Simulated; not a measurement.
NiS: symmetry broken, then relaxed

Level of theory: DFT PBE, scalar-relativistic, plane waves, PAW. The runs took a 420 eV cutoff, a Γ-centred 12×12×8 mesh and Gaussian smearing (0.15 eV). No spin polarisation. A magnetic state may lie lower. Energies are free energies at this smearing, counted from the undisturbed cell; pressure is positive in compression.

The undisturbed cell (relaxed at this level):

```
Ni S
1.0
     3.45051    0.00000    0.00000
    -1.72525    2.98823    0.00000
     0.00000    0.00000    5.18962
Ni S
2 2
Direct
  0.00000 0.00000 0.01250
  0.00000 0.00000 0.51250
  0.33333 0.66667 0.26250
  0.66667 0.33333 0.76250
```

The atoms are displaced (Å, in the unstrained cell):

| atom | ux | uy | uz |
| --- | --- | --- | --- |
| Ni1 | -0.002 | 0.005 | 0.035 |
| Ni2 | 0.017 | -0.027 | -0.024 |
| S3 | 0.001 | 0.016 | -0.025 |
| S4 | -0.016 | 0.006 | 0.014 |

The cell is strained by (-0.0054, -0.0068, 0.0101, -0.0211, 0.0015, 0.0021) (xx, yy, zz, yz, xz, xy; engineering shear). Cell and atoms are then relaxed.

Does the relaxation return to the undisturbed structure?

Yes (up to a choice of domain or origin): same space group and volume, and an energy 0.0 meV/atom from it. The disturbance itself cost 5.1 meV/atom. The final space group reads P6_3/mmc (tolerance 0.05 Å) and the volume changes by 0.02 %.

Final structure:

```yaml
crystal:
  lattice:
    - [3.45124, -0.00004, -0.00012]
    - [-1.72565, 2.98862, 0.00147]
    - [-0.00019, 0.00248, 5.18915]
  atoms:
    - { symbol: Ni, position: [0.99999, 0.99996, 0.01250] }
    - { symbol: Ni, position: [0.00001, 0.00004, 0.51250] }
    - { symbol: S, position: [0.33333, 0.66666, 0.26250] }
    - { symbol: S, position: [0.66667, 0.33334, 0.76250] }
```

The relaxation, step by step (energy from the first step; small jumps at an unchanged geometry come where the plane waves are selected anew for the new cell):

```
step  ΔE (meV/atom) largest force component (eV/Å) pressure (GPa)
   1            0.0                           0.360            0.60
   2           -2.8                           0.252            0.23
   3           -5.0                           0.006            0.11
   4           -5.1                           0.000            0.03
   5           -5.1                           0.003            0.10
   6           -5.1                           0.000            0.00
   7           -5.1                           0.000            0.00
```

Frames along the relaxation (Å, eV/Å):

```xyz
4
Lattice="3.432 0.004 0.003 -1.713 2.966 -0.033 0.004 -0.055 5.242" Properties=species:S:1:pos:R:3:forces:R:3 pbc="T T T" step=1
Ni   -0.002    0.004    0.100   -0.030    0.042   -0.360
Ni    0.019   -0.054    2.663   -0.071    0.082    0.301
S     0.004    1.980    1.330    0.006   -0.078    0.197
S     1.704    0.955    4.002    0.095   -0.046   -0.137
4
Lattice="3.441 -0.002 0.003 -1.723 2.984 -0.032 0.004 -0.055 5.211" Properties=species:S:1:pos:R:3:forces:R:3 pbc="T T T" step=2
Ni   -0.003    0.004    0.090   -0.024    0.035   -0.252
Ni    0.017   -0.052    2.656   -0.061    0.070    0.207
S    -0.003    1.987    1.330    0.026   -0.056    0.127
S     1.713    0.958    3.972    0.059   -0.049   -0.082
4
Lattice="3.447 0.000 0.003 -1.724 2.991 -0.028 0.004 -0.048 5.188" Properties=species:S:1:pos:R:3:forces:R:3 pbc="T T T" step=3
Ni   -0.001    0.002    0.065    0.002   -0.004   -0.004
Ni    0.003   -0.027    2.658    0.000    0.003    0.006
S     0.001    1.982    1.344   -0.001    0.001    0.002
S     1.727    0.960    3.949   -0.001    0.000   -0.004
4
Lattice="3.450 0.000 0.001 -1.725 2.990 -0.014 0.002 -0.024 5.189" Properties=species:S:1:pos:R:3:forces:R:3 pbc="T T T" step=4
Ni    0.000    0.000    0.065    0.000    0.000    0.000
Ni    0.001   -0.013    2.659    0.000    0.000    0.000
S     0.001    1.987    1.353    0.000    0.000    0.000
S     1.726    0.978    3.953    0.000    0.000    0.000
4
Lattice="3.452 0.000 0.000 -1.726 2.987 0.002 0.000 0.004 5.188" Properties=species:S:1:pos:R:3:forces:R:3 pbc="T T T" step=5
Ni    0.001   -0.002    0.065   -0.001    0.003    0.001
Ni   -0.001    0.004    2.659    0.000   -0.003   -0.002
S     0.000    1.992    1.363    0.002    0.003    0.000
S     1.726    0.999    3.956    0.000   -0.003    0.001
4
Lattice="3.451 0.000 0.000 -1.726 2.989 0.001 0.000 0.002 5.189" Properties=species:S:1:pos:R:3:forces:R:3 pbc="T T T" step=6
Ni    0.000    0.000    0.065    0.000    0.000    0.000
Ni    0.000    0.001    2.659    0.000    0.000    0.000
S     0.000    1.993    1.363    0.000    0.000    0.000
S     1.725    0.998    3.957    0.000    0.000    0.000
4
Lattice="3.451 0.000 0.000 -1.726 2.989 0.001 0.000 0.002 5.189" Properties=species:S:1:pos:R:3:forces:R:3 pbc="T T T" step=7
Ni    0.000    0.000    0.065    0.000    0.000    0.000
Ni    0.000    0.001    2.659    0.000    0.000    0.000
S     0.000    1.993    1.363    0.000    0.000    0.000
S     1.725    0.998    3.957    0.000    0.000    0.000
```

Cost: 3 runs of about 9.1 core-minutes in all, on Arm Neoverse V2 (shared hosts).